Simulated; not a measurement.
A starting guess for NbC:

```xyz
2
Lattice="0.0000 2.2346 2.2346 2.2346 0.0000 2.2346 2.2346 2.2346 0.0000" Properties=species:S:1:pos:R:3 pbc="T T T"
Nb     0.0000     0.0000     0.0000
C      2.2346     2.2346     2.2346
```

### Question
What pressure does plane-wave PAW PBEsol find here?

### Answer
-4.0 GPa.

### Question
Cell and atoms are relaxed under the start's symmetry. What changes?

### Answer
The volume shrinks by 1.3 % and the energy changes by -2 meV/atom; space group Fm-3m. Structure at the end of this first relaxation, on a coarse k-mesh:
```xyz
2
Lattice="0.0000 2.2250 2.2250 2.2250 0.0000 2.2250 2.2250 2.2250 0.0000" Properties=species:S:1:pos:R:3 pbc="T T T"
Nb     0.0000     0.0000     0.0000
C      2.2250     2.2250     2.2250
```

The PBEsol relaxation kept the symmetry of its start. No spin polarisation was allowed.

Potentials: the later of the program's two PAW sets.
